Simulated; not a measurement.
BeO (wurtzite, P6_3mc) under volume change, the unnamed program at the LDA level (PAW), shape and atoms relaxed at each volume.

| V (Å³/atom) | E − E(relaxed) (meV/atom) | P (GPa) | gap on the k-mesh (eV) |
|---|---|---|---|
| 6.056 | 45.2 | 26.03 | 8.98 |
| 6.256 | 19.1 | 16.08 | 8.62 |
| 6.455 | 4.6 | 7.46 | 8.27 |
| 6.655 | 0.0 | -0.01 | 7.94 |
| 6.855 | 4.1 | -6.49 | 7.63 |
| 7.054 | [?] | [?] | [?] |
| 7.254 | [?] | [?] | [?] |

### Question
Some entries are withheld; supply them.

### Answer

- 7.254, E − E(relaxed) (meV/atom): 34.1
- 7.254, P (GPa): -17.02
- 7.254, gap on the k-mesh (eV): 7.04
- 7.054, E − E(relaxed) (meV/atom): 15.9
- 7.054, P (GPa): -12.13
- 7.054, gap on the k-mesh (eV): 7.33

### Question
What does a third-order Birch–Murnaghan fit give for V₀, B₀ and B′?

### Answer
V₀ = 6.65 Å³/atom, B₀ = 232 GPa, B′ = 3.7.

### Question
How does the gap respond to pressure near equilibrium?

### Answer
dE_g/d ln V ≈ -10.7 eV, so dE_g/dP = −(dE_g/d ln V)/B₀ ≈ 46 meV/GPa (for the gap sampled on this mesh).

The cell was relaxed with LDA under the symmetry of its start; phonons on a q-mesh show no instability.

Potentials: the later of the program's two PAW sets.
